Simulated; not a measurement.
# TaGe3Pd2 and its competing phases

Level of theory: DFT PBE, scalar-relativistic, plane waves, PAW. Settings: cutoff 420 eV, Γ-centred meshes spaced at most about 0.3 Å⁻¹, and about 0.25 Å⁻¹ or finer for metals (2π included), Gaussian smearing. No spin polarisation.

Formation energies are uncorrected and refer to the elements' standard structures at the same level.

Temperature and zero-point effects are left out. These runs have no spin–orbit coupling, which can matter for Ta.


The candidate was reached from: Mg3HgAu2 type (P4/mmm).

```
Ta Ge Pd
1.0
     3.26330    0.00000    0.00000
     0.00000    3.26330    0.00000
     0.00000    0.00000    9.12620
Ta Ge Pd
1 3 2
Direct
  0.00000 0.00000 0.00000
  0.50000 0.50000 0.16353
  0.50000 0.50000 0.50000
  0.50000 0.50000 0.83647
  0.00000 0.00000 0.33747
  0.00000 0.00000 0.66253
```

The lowest competing mixture at this composition:

| phase | space group | source | share of atoms | ΔE_f (eV/atom) |
| --- | --- | --- | --- | --- |
| GePd | Pnma (No. 62) | Materials Project | 0.6667 | -0.456 |
| TaGe2 | P6_222 (No. 180) | COD | 0.1429 | -0.223 |
| Ta5Ge3 | I4/mcm (No. 140) | Materials Project | 0.1905 | -0.365 |

**Question.** What are the hull's energy here, the candidate's formation energy and its margin?

**Answer.** The hull lies at -0.405 eV/atom, the weighted sum of the last column. The candidate has -0.127 eV/atom, which is at least 0.28 eV/atom above it. The candidate matches no cell in the subsets of the Crystallography Open Database and the Materials Project at hand. A phase this far over the hull is unlikely to be made.
